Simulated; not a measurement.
An input:

Input:
```yaml
crystal:
  lattice:
    - [2.5841484492, 1.4914667507, 0.0]
    - [-2.5841484492, 1.4914667507, 0.0]
    - [-1.7216294746, 0.0, 4.871310786]
  atoms:
    - { symbol: Ni, position: [0.0, 0.0, 0.0], spin: 1.35 }
    - { symbol: O, position: [0.25, 0.75, 0.75], spin: 0.0 }
    - { symbol: Ni, position: [0.5, 0.5, 0.5], spin: -1.35 }
    - { symbol: O, position: [0.75, 0.25, 0.25], spin: 0.0 }
kpoints:
  mp_grid: { grid: [11, 11, 6] }
basis: { xc_grid: 2 }
hamiltonian:
  xc: pbe
  pseudopotentials: { kind: paw }
magnetization: { spin_polarized: true }
scf:
  occupations: { method: gaussian, width: 0.02 }
relax:
  f_tol: 0.01
  max_steps: 60
  cell: { stress_tol: 0.03 }
output: { eigenvalues: true, populations: true }
```

How many symmetry operations and irreducible k-points will the run report?

4 operations, 204 of 726 k-points.

With a cutoff of 420 eV, how many plane waves at Γ?

707.

It took about 2.6 core-minutes (a rough figure) on shared server cores.

Space group R-3m (nearly rock salt). The cell lies within 0.08 Å of space group Fm-3m (rock salt), so the lower symmetry may be a remainder of the relaxation or due to the spin order. Symmetry was held in the PBE relaxation, as lowered by the spin order. The runs shown start from the moments given; the last run of the workflow is antiferromagnetic, chosen from 4 collinear starts compared on coarse meshes (ties went to the first, and starts can fall back to one state), not a proven ground state. Textbook magnetic order: antiferromagnetic. No Hubbard U is applied. Point labels and valley counts follow the cell and symmetry of the run, lower than the named group.

Potentials: the later of the program's two PAW sets.

The program is a plane-wave DFT code.
